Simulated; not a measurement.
## GdIr3 (Pm-3m): energy against the cell's spin moment

```xyz
4
Lattice="4.0564 0.0000 0.0000 0.0000 4.0564 0.0000 0.0000 0.0000 4.0564" Properties=species:S:1:pos:R:3 pbc="T T T"
Gd    0.0000    0.0000    0.0000
Ir    0.0000    2.0282    2.0282
Ir    2.0282    2.0282    0.0000
Ir    2.0282    0.0000    2.0282
```

Geometry: a structure from the Materials Project; nothing is relaxed.

The runs share PBE, 8×8×8 k mesh, Fermi–Dirac smearing of 0.05 eV. PAW means the program on its default frozen-core files; LAPW is all-electron LAPW. Site moments are integrated in spheres about the atoms, whose radii differ between the methods. Start moments of the first PAW run (μB): Gd1 -7.

Each run fixes M = N↑ − N↓ with two Fermi levels; the holding field B = (E_F↑ − E_F↓)/2μB is the slope of the free energy against M over μB. Energies count from each method's free run. The held moment starts on the atoms that carry the free run's moments.

The free PAW run: Site moments (μB): Gd1 -6.88, Ir2 0.06, Ir3 0.06, Ir4 0.06. Cell moment -6.78 μB.

| M (μB/cell) | ΔF PAW (meV/cell) | ΔF LAPW (meV/cell) | B, PAW (T) | largest site moment, PAW (μB) | pressure, PAW (GPa) |
| --- | --- | --- | --- | --- | --- |
| 6.10 | +31.4 | +30.9 | -2016 | 6.85 | 2.2 |
| 7.45 | +29.0 | – | +1522 | 6.90 | 2.6 |
| 8.47 | +205.3 | +204.6 | +5004 | 6.95 | 3.6 |
| 10.17 | +1065.9 | +1061.8 | +11877 | 6.98 | 8.3 |

Against an unpolarised PAW run, spin polarisation gains 1780.1 meV per atom; the pressure goes from -4.3 to 2.2 GPa.

Without U a semilocal functional puts the f levels too near the Fermi level, which can change moments and the order of magnetic states; site and cell moments are spin moments. Spin–orbit coupling is left out although heavy atoms are present. In at least one run the program's final test of stability wasn't made or came to no verdict. With open f shells a run can end in a state that isn't the lowest. The magnetic state is the one that this cell and start allow. It needn't be the compound's measured order, which may need a larger cell or be absent. Left out because they would open the f shell, whose fillings are many: PAW, total moment held at 0 μB; PAW, total moment held at 2.24 μB; PAW, total moment held at 4.54 μB.

Cost: 10 timed runs behind this (inputs of 4 atoms) needed 2.5 s to 1.8 min of wall time each (median 9.7 s), on 2 threads of Intel Xeon Platinum 8488C (Sapphire Rapids). Launch command: `dft run input.yaml --threads 2 --pin off --max-ram 6144MiB --backend cpu --events-out ev --progress --plain --runs-dir out`. The hosts were shared, and the program was a development build.
